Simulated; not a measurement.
MgTe (zinc blende)

```xyz
2
Lattice="0.0000 3.2544 3.2544 3.2544 0.0000 3.2544 3.2544 3.2544 0.0000" Properties=species:S:1:pos:R:3 pbc="T T T"
Mg     0.0000     0.0000     0.0000
Te     1.6272     1.6272     1.6272
```

The volume is varied about the relaxed value V₀ at fixed cell shape. Symmetry pins the atoms to their sites.

Calculation: PBE (plane waves to 420 eV, PAW, scalar-relativistic). k mesh 9×9×9 (Γ-centred), Fermi-Dirac smearing 0.05 eV. E stands for the smeared free energy. Stress and pressure are positive under compression. MgTe was relaxed with its symmetry unable to fall. Spin-orbit coupling is left out, though Te is heavy. This structure of MgTe comes from the Materials Project and wasn't matched to a measured cell, so whether it has been observed is unchecked; the measured ambient cells at hand have space group No. 186. The zero of ΔE is the relaxed starting cell.

```json
[
 {"V (Å³/atom)": "31.020", "ΔE (meV/atom)": "43.8"},
 {"V (Å³/atom)": "31.595", "ΔE (meV/atom)": "29.5"},
 {"V (Å³/atom)": "32.169", "ΔE (meV/atom)": "18.3"},
 {"V (Å³/atom)": "32.743", "ΔE (meV/atom)": "10.0"},
 {"V (Å³/atom)": "33.318", "ΔE (meV/atom)": "4.3"},
 {"V (Å³/atom)": "33.892", "ΔE (meV/atom)": "1.1"},
 {"V (Å³/atom)": "34.467", "ΔE (meV/atom)": "0.0"},
 {"V (Å³/atom)": "35.041", "ΔE (meV/atom)": "1.0"},
 {"V (Å³/atom)": "35.616", "ΔE (meV/atom)": "3.8"},
 {"V (Å³/atom)": "36.190", "ΔE (meV/atom)": "8.4"},
 {"V (Å³/atom)": "36.765", "ΔE (meV/atom)": "withheld"},
 {"V (Å³/atom)": "37.339", "ΔE (meV/atom)": "22.0"},
 {"V (Å³/atom)": "37.913", "ΔE (meV/atom)": "30.9"}
]
```

Problem. Fit a third-order Birch-Murnaghan form (E₀, V₀, B₀, B₀′ free) to the given rows and predict ΔE at V = 36.765.

Solution. Least squares on the 12 given rows: ΔE = E₀ + (9V₀B₀/16)·y²·[2 + (B₀′ − 4)y], y = (V₀/V)^(2/3) − 1, with V₀ = 34.469 Å³/atom, B₀ = 33.90 GPa (160.2 GPa = 1 eV/Å³; the term in eV is multiplied by 1000), B₀′ = 4.18, E₀ = 0.01 meV/atom; root-mean-square residual 0.02 meV/atom. At 36.765 the fit gives 14.5 meV/atom; the calculation gives 14.5 meV/atom, the same to the digits shown. For the pressure the fit gives -1.91 GPa against the computed -1.91 GPa.

(A scan under strain: stresses follow from slopes of the energy per volume, elastic moduli from its curvatures.)
